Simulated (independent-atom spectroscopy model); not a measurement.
X-ray reflectivity of SiC / MgO

Calculated: specular X-ray reflectivity by Parratt recursion with Névot-Croce roughness and Henke factors; no beam divergence or background; θ is the grazing angle of incidence, not 2θ. Photon energy 10000 eV; layers from the top.

| layer | density (g/cm³) | thickness (nm) | roughness of its top (nm) |
| --- | --- | --- | --- |
| SiC | 3.16 | 8.25 | 0.87 |
| MgO | 3.58 | substrate | 0.82 |

(θ (°), log₁₀ R): (0.100, -0.01), (0.150, -0.01), (0.200, -0.02), (0.250, -1.19), (0.300, -1.82), (0.350, -2.10), (0.400, -2.30), (0.450, -2.51), (0.500, -2.77), (0.550, -3.06), (0.600, -3.37), (0.650, -3.67), (0.700, -3.87), (0.750, -4.00), (0.800, -4.10), (0.850, -4.24), (0.900, -4.42), (0.950, -4.65), (1.000, -4.93), (1.050, -5.21), (1.100, -5.44), (1.150, -5.58), (1.200, -5.68), (1.250, -5.80), (1.300, -5.96), (1.350, -6.18), (1.400, -6.46), (1.450, -6.78), (1.500, -7.07), (1.550, -7.28), (1.600, -7.39), (1.650, -7.50), (1.700, -7.66), (1.750, -7.87), (1.800, -8.15), (1.850, -8.50), (1.900, -8.87)

The reflectivity stays below one half from 0.25° on. Away from its ends the grid shows no minima deeper than 0.02 in log₁₀ R, and log₁₀ R is -8.9 at 1.9°.
